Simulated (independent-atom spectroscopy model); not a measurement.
## BaNi₂As₂O₈: photoelectron survey

Material: BaNi₂As₂O₈, density 5.306 g/cm³ (from a cell in the Crystallography Open Database). Simulated survey. Each area is atoms × Dirac-Hartree-Slater cross section × dipole angular factor (unpolarised light) × TPP-2M mean free path, with flat transmission and tabulated elemental binding energies, so there are no chemical shifts. The TPP-2M gap parameter is set to 0, which shortens the paths if the solid is an insulator. Listed are full shells bound by more than 14 eV, with kinetic energy above 150 eV and area above 1 % of the strongest (a doublet is listed only if both partners pass the cuts on binding and kinetic energy, and then whole if its stronger partner passes 1 %); Auger lines and the 2s levels of N, O and F are left out, and shallow levels are bands in real solids.

Conditions: photon energy 1486.7 eV, 54.7° between source and analyser.

| binding energy (eV) | assignment | relative intensity |
| --- | --- | --- |
| 14.8 | Ba 5p3/2 | 2.4 |
| 17.0 | Ba 5p1/2 | 1.2 |
| 30.3 | Ba 5s | 1.2 |
| 41.7 | As 3d | 21.2 |
| 66.2 | Ni 3p3/2 | 16.8 |
| 68.0 | Ni 3p1/2 | 8.7 |
| 89.9 | Ba 4d5/2 | 19.8 |
| 92.6 | Ba 4d3/2 | 13.7 |
| 110.8 | Ni 3s | 10.1 |
| 141.2 | As 3p3/2 | 29.9 |
| 146.2 | As 3p1/2 | 15.5 |
| 178.6 | Ba 4p3/2 | 14.8 |
| 192.0 | Ba 4p1/2 | 7.2 |
| 204.7 | As 3s | 14.3 |
| 253.5 | Ba 4s | 5.9 |
| 532.0 | O 1s | 100.0 |
| 780.5 | Ba 3d5/2 | 87.1 |
| 795.7 | Ba 3d3/2 | 59.3 |
| 852.7 | Ni 2p3/2 | 90.0 |
| 870.0 | Ni 2p1/2 | 45.6 |
| 1008.6 | Ni 2s | 27.2 |
| 1063.0 | Ba 3p3/2 | 28.8 |
| 1137.0 | Ba 3p1/2 | 11.7 |
| 1293.0 | Ba 3s | 6.0 |

Task: How do the shares of the listed intensity compare with the atomic fractions?

Result: Ba: 40.6 % of the intensity, 7.7 % of the atoms; Ni: 31.1 % of the intensity, 15.4 % of the atoms; O: 15.7 % of the intensity, 61.5 % of the atoms; As: 12.7 % of the intensity, 15.4 % of the atoms. Subshell cross sections and mean free paths differ from peak to peak.
